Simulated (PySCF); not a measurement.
## Data sheet of Cl2Ga+ (SMILES [Cl][Ga+][Cl])

**Molecular properties.** Highest occupied level: -15.52 eV (B3LYP/def2-TZVPD, PySCF) [1]. Highest occupied level: -17.14 eV (M06-2X/def2-TZVPD, PySCF) [2]. Highest occupied level: -14.43 eV (PBE/def2-TZVPD, PySCF) [2]. Mean static polarisability: 46.2 bohr³ (B3LYP/def2-TZVPD, PySCF) [1]. Mean static polarisability: 44.4 bohr³ (M06-2X/def2-TZVPD, PySCF) [2]. Mean static polarisability: 47.1 bohr³ (PBE/def2-TZVPD, PySCF) [2]. Orbital gap: 6.26 eV (B3LYP/def2-TZVPD, PySCF) [1]. Orbital gap: 9.11 eV (M06-2X/def2-TZVPD, PySCF) [2]. Orbital gap: 4.55 eV (PBE/def2-TZVPD, PySCF) [2].

[1] gas phase, geometry PBE0-D3(BJ)/def2-TZVP. [2] gas phase, geometry r2SCAN-D4/def2-TZVP.

Each value carries the errors of the level beside it; levels differ from row to row.
